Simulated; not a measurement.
Relaxing a structure of AlCu

The start is a relaxed AlCu cell displaced along its unstable phonon at q = (½, ½, 0) of its primitive reciprocal cell (199i cm⁻¹), largest move 0.15 Å. The cell and all atomic positions are relaxed at zero pressure with PBEsol (plane waves to 420 eV, PAW, scalar-relativistic). The first steps use a coarse 11×11×11 k-mesh.

Starting cell:
```yaml
crystal:
  lattice:
    - [0.00000, 4.98263, 4.98263]
    - [2.49131, 2.49131, 4.98263]
    - [2.49131, 2.49131, 0.00000]
  atoms:
    - { symbol: Cu, position: [0.00000, 0.97945, 0.02055] }
    - { symbol: Cu, position: [0.50000, 0.02055, 0.97945] }
    - { symbol: Al, position: [0.00000, 0.46990, 0.53010] }
    - { symbol: Al, position: [0.50000, 0.53010, 0.46990] }
```

Q: How does the volume change?

A: -14.1 %, from 15.46 to 13.28 Å³/atom.

Q: Does it find its way back to the structure it was made from?

A: It does not go back: it reaches P4/nmm (No. 129), AFLOW prototype AB_tP4_129_c_c (B11, as in TiCu), 0.40 eV/atom below the parent.

Q: How do the shortest distances between atoms change?

A: The closest pairs of elements (up to four, under 3.6 Å), start → end: Al–Cu 2.44 → 2.51 Å; Cu–Cu 3.38 → 2.65 Å; Al–Al 3.32 → 2.74 Å.

Q: Is the relaxed structure metallic? Give its gap.

A: No gap (metallic).

Q: Give the final cell and atomic positions.

A: 
```cif
data_Al2Cu2
_chemical_formula_sum 'Cu2 Al2'
_space_group_name_H-M_alt 'P4/nmm :1'
_space_group_IT_number 129
_space_group_name_Hall 'P 4ab 2ab -1ab'
_cell_length_a 3.20210
_cell_length_b 3.20210
_cell_length_c 5.17896
_cell_angle_alpha 90.000
_cell_angle_beta 90.000
_cell_angle_gamma 90.000
loop_
_space_group_symop_operation_xyz
  'x, y, z'
  '-y+1/2, x+1/2, z'
  '-x, -y, z'
  'y+1/2, -x+1/2, z'
  'x+1/2, -y+1/2, -z'
  '-y, -x, -z'
  '-x+1/2, y+1/2, -z'
  'y, x, -z'
  '-x+1/2, -y+1/2, -z'
  'y, -x, -z'
  'x+1/2, y+1/2, -z'
  '-y, x, -z'
  '-x, y, z'
  'y+1/2, x+1/2, z'
  'x, -y, z'
  '-y+1/2, -x+1/2, z'
loop_
_atom_site_label
_atom_site_type_symbol
_atom_site_symmetry_multiplicity
_atom_site_Wyckoff_symbol
_atom_site_fract_x
_atom_site_fract_y
_atom_site_fract_z
_atom_site_occupancy
Cu1 Cu 2 c 0.00000 0.50000 0.13253 1
Al1 Al 2 c 0.50000 0.00000 0.35162 1
```

Final values are on a 15×15×9 k-mesh of the relaxed cell. No spin polarisation in the result.

The run could not lose the symmetry of its start: the end is stationary, and may be a saddle point rather than a minimum.

The relaxed structure here is a generated cell of AlCu: the first start was made by placing the elements on the sites of a structure type, and the end was not matched to a known phase here, so it may be hypothetical.
